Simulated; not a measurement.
TiS$_{2}$:
```
TiS2
1.0
    3.41540     0.00000     0.00000
   -1.70770     2.95783     0.00000
    0.00000     0.00000     5.78899
S Ti
2 1
Direct
  0.33333   0.66667   0.24218
  0.66667   0.33333   0.75782
  0.00000   0.00000   0.00000
```

Relaxed with r²SCAN+D4.

**Question.** Give the Bader charges and basin volumes of the independent atoms, the unnamed program at the r²SCAN+D4 level (PAW).

**Answer.** 

```tsv
atom	Bader charge (e)	Bader volume (Å³)
S1	-0.93	24.9
Ti3	+1.86	8.6
```

Space group P-3m1 (CdI2 type). The cell was relaxed with r²SCAN+D4 under the symmetry of its start. The run is not spin-polarised.

Potentials: the earlier of the program's two PAW sets.
